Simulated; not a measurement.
# BiSb₃O₂ and its competing phases

Theory: DFT PBE, scalar-relativistic, plane waves, PAW. Settings: cutoff 420 eV, Γ-centred meshes spaced at most about 0.3 Å⁻¹, and about 0.25 Å⁻¹ or finer for metals (2π included), Gaussian smearing. No spin polarisation.

Energies over the elements count from the elements' standard structures at the same level (O₂ as a molecule), with no fitted energy shifts.

All energies are static (0 K, no zero-point motion). No dispersion correction is applied, so the spacing and binding between layers, chains or molecules are poorly described (Sb2O3 Pccn). These runs have no spin–orbit coupling, which can matter for Bi and Sb.

The competitors are the elements and 14 reference phases of this chemical system (from databases or known types, among them Bi13O20, Bi2O3, Bi3O2, Bi3Sb, Bi3SbO7, Bi4O7, BiO2, BiSb), relaxed at the same level; some compounds that the Crystallography Open Database lists (SbO3) aren't among them, so the margin is a lower bound.

The candidate was reached from: CsAu3S2 type (P-3m1).

```cif
data_structure
_symmetry_space_group_name_H-M 'P-3m1'
_symmetry_Int_Tables_number 164
_cell_length_a 6.4802
_cell_length_b 6.4802
_cell_length_c 3.6040
_cell_angle_alpha 90.000
_cell_angle_beta 90.000
_cell_angle_gamma 120.000
_cell_volume 131.07
loop_
_atom_site_label
_atom_site_type_symbol
_atom_site_symmetry_multiplicity
_atom_site_Wyckoff_symbol
_atom_site_fract_x
_atom_site_fract_y
_atom_site_fract_z
_atom_site_occupancy
Sb1 Sb 3 e 0.50000 0.00000 0.00000 1
Bi1 Bi 1 b 0.00000 0.00000 0.50000 1
O1 O 2 d 0.66667 0.33333 0.37912 1
```

Problem. Is it stable, and against what?

Solution. Not stable. Its formation energy is -0.062 eV/atom. The lowest competing mixture at this composition is this:

| phase | space group | source | share of atoms | ΔE_f (eV/atom) |
| --- | --- | --- | --- | --- |
| Sb | - | element | 0.1111 | -0.0015 |
| BiSb | R3m (No. 160) | Materials Project | 0.3333 | -0.008 |
| Sb2O3 | Pccn (No. 56) | Materials Project | 0.5556 | -1.283 |

The lowest database cell of Sb (-0.0015) lies slightly below the reference, hence the non-zero entry.

The mixture lies at -0.716 eV/atom, and the candidate lies at least 0.65 eV/atom above it. The candidate matches no cell in the subsets of the Crystallography Open Database and the Materials Project at hand. A phase this far over the hull is unlikely to be made.
